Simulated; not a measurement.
NaCl (rock salt), relaxed and computed with several functionals (plane waves, PAW).

```json
[
 {"functional": "r²SCAN", "a (Å)": "5.608", "gap (eV)": "5.97", "ΔH_f (eV/atom)": "-2.04"},
 {"functional": "PBE", "a (Å)": "5.696", "gap (eV)": "5.00", "ΔH_f (eV/atom)": "-1.82"},
 {"functional": "LDA", "a (Å)": "[?]", "gap (eV)": "[?]", "ΔH_f (eV/atom)": "[?]"},
 {"functional": "PBEsol", "a (Å)": "5.602", "gap (eV)": "5.01", "ΔH_f (eV/atom)": "-1.80"}
]
```

Q: Complete the blanks.

A: 
- LDA, a (Å): 5.464
- LDA, gap (eV): 5.07
- LDA, ΔH_f (eV/atom): -1.83

All cells were relaxed under the symmetry of their starts (and spin orders); stability against distortions was not tested throughout.

Potentials: the later of the program's two PAW sets.

The program is a plane-wave DFT code.

Formation energies count from the lowest solids of the elements computed at the same level, not from gases.
